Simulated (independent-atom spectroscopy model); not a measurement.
Simulated ion backscattering from a thin film (Rutherford cross sections with L'Ecuyer screening, mean atomic weights, no energy loss or resonances); ideal resolution, and atoms about as light as the ion give no peak. Conditions: 0.2 MeV ¹H ions, scattering angle 170°.

Q: Which composition gives this spectrum?

| energy (keV) | relative intensity |
| --- | --- |
| 190.1 | 44.5 |
| 195.7 | 100.0 |

In this model the signal per atom, relative to the largest, is 0.222 for the peak at 190.1, 1.00 for the peak at 195.7.

A. W₃Se₄
B. WSe₂
C. W₃Se₂
D. W₂Se

A: B. Assignments: 190.1 Se, 195.7 W. Intensity over signal per atom gives Se 44.5/0.222 ≈ 200, W 100.0/1.00 ≈ 100, in the ratio 2 : 1.
